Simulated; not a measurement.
# Quadrupolar parameters in NaCaGaSi2O7

The cell is a computed structure from the Materials Project (it need not be an observed phase), atoms as given.

```cif
data_structure
_symmetry_space_group_name_H-M 'P 1'
_symmetry_Int_Tables_number 1
_cell_length_a 5.1126
_cell_length_b 7.7953
_cell_length_c 7.8177
_cell_angle_alpha 90.000
_cell_angle_beta 91.580
_cell_angle_gamma 90.000
_cell_volume 311.45
loop_
_atom_site_label
_atom_site_type_symbol
_atom_site_fract_x
_atom_site_fract_y
_atom_site_fract_z
_atom_site_occupancy
Na1 Na 0.50874 0.66365 0.92073 1
Na2 Na 0.49126 0.16365 0.07927 1
Ca3 Ca 0.51689 0.34059 0.59837 1
Ca4 Ca 0.48311 0.84059 0.40163 1
Ga5 Ga 0.99776 0.50015 0.24857 1
Ga6 Ga 0.00224 0.00015 0.75143 1
Si7 Si 0.94923 0.85925 0.11431 1
Si8 Si 0.05077 0.35925 0.88569 1
Si9 Si 0.94876 0.14090 0.39579 1
Si10 Si 0.05124 0.64090 0.60421 1
O11 O 0.26074 0.85106 0.12882 1
O12 O 0.73926 0.35106 0.87118 1
O13 O 0.26133 0.14064 0.41521 1
O14 O 0.73867 0.64064 0.58479 1
O15 O 0.20960 0.58162 0.42971 1
O16 O 0.79040 0.08162 0.57029 1
O17 O 0.18486 0.40960 0.07300 1
O18 O 0.81514 0.90960 0.92700 1
O19 O 0.79361 0.68282 0.17502 1
O20 O 0.20639 0.18282 0.82498 1
O21 O 0.80622 0.32556 0.34741 1
O22 O 0.19378 0.82556 0.65259 1
O23 O 0.17553 0.50417 0.74989 1
O24 O 0.82447 0.00417 0.25011 1
```

Atom numbers follow the list; atoms alike are taken as one site, whose name carries the number of the first.

Method: Kohn–Sham DFT, r2SCAN, plane waves and PAW, scalar-relativistic, 500 eV cutoff, Γ-centred 4×3×3 k-points, Fermi–Dirac smearing 0.02 eV.

C_Q = eQV_zz/h, which is 24.18 MHz for Q = 1 b and V_zz = 10²¹ V/m²; η = (V_xx − V_yy)/V_zz.

²³Na: I = 3/2, Q = 104.0 mb; ⁴³Ca: I = 7/2, Q = -40.80 mb; 69Ga: I = 3/2, Q = 171.0 mb; 17O: I = 5/2, Q = -25.58 mb. Nuclear quadrupole moments: year-2017 set (Pyykkö).

Q: Which values are expected at the nuclei?

A: 

```tsv
site	atoms (order as listed)	first shell	V_xx, V_yy, V_zz (10²¹ V/m²)	η	C_Q (MHz)
Na	1, 2	8 O at 2.44–2.91 Å	0.32, 0.38, -0.71	0.09	-1.77
Ca	3, 4	8 O at 2.39–2.76 Å	0.84, 1.40, -2.24	0.25	2.21
Ga	5, 6	4 O at 1.84–1.87 Å	-2.14, -2.71, 4.86	0.12	20.1
Si7	7, 8	4 O at 1.59–1.69 Å	0.35, 3.24, -3.59	0.81	–
Si9	9, 10	4 O at 1.60–1.67 Å	0.97, 2.51, -3.48	0.45	–
O11	11, 12	1 Si at 1.59 Å; also 1 Ca at 2.39 Å, 2 Na at 2.55–2.74 Å, 1 Ga at 3.20 Å	-1.77, -2.23, 4.00	0.11	-2.47
O13	13, 14	1 Si at 1.60 Å; also 2 Ca at 2.47–2.60 Å, 1 Na at 2.91 Å, 1 Ga at 3.17 Å	-1.39, -2.88, 4.27	0.35	-2.64
O15	15, 16	1 Si at 1.67 Å, 1 Ga at 1.87 Å, angle 115°; also 2 Ca at 2.47–2.76 Å	-0.80, -5.08, 5.88	0.73	-3.64
O17	17, 18	1 Si at 1.65 Å, 1 Ga at 1.84 Å, angle 123°; also 2 Na at 2.48–2.86 Å	-1.42, -5.85, 7.27	0.61	-4.50
O19	19, 20	1 Si at 1.66 Å, 1 Ga at 1.85 Å, angle 117°; also 1 Na at 2.44 Å, 1 Ca at 2.71 Å	-0.88, -5.74, 6.62	0.73	-4.10
O21	21, 22	1 Si at 1.65 Å, 1 Ga at 1.86 Å, angle 120°; also 1 Ca at 2.49 Å, 1 Na at 2.90 Å	-0.73, -5.66, 6.39	0.77	-3.95
O23	23, 24	2 Si at 1.67–1.69 Å, angle 135°; also 1 Na at 2.47 Å, 1 Ca at 2.49 Å	-2.18, -4.98, 7.15	0.39	-4.42
```

At O15, O17, O19 and O23 V_zz runs parallel to the line that joins its two neighbours (within 3°) in each case. At O11 and O13 V_zz points along its bond to Si (within 6°) in each case.

Si has no stable isotope with a ground-state quadrupole moment in the table, so no C_Q is given.

At this cell the principal stresses reach 5 GPa in size with r2SCAN, which can matter for small gradients. The largest force is 0.6 eV/Å, so the atoms aren't at the calculated equilibrium and relaxing them would move these values.

The run behind this (24 atoms in its input) took 2.9 min (wall time) on one thread of Arm Neoverse V1. Command: `dft run input.yaml --threads 1 --pin off --max-ram 2560MiB --backend cpu --events-out ev --progress --plain --runs-dir out`. The host was shared with other jobs. The program was a development build.
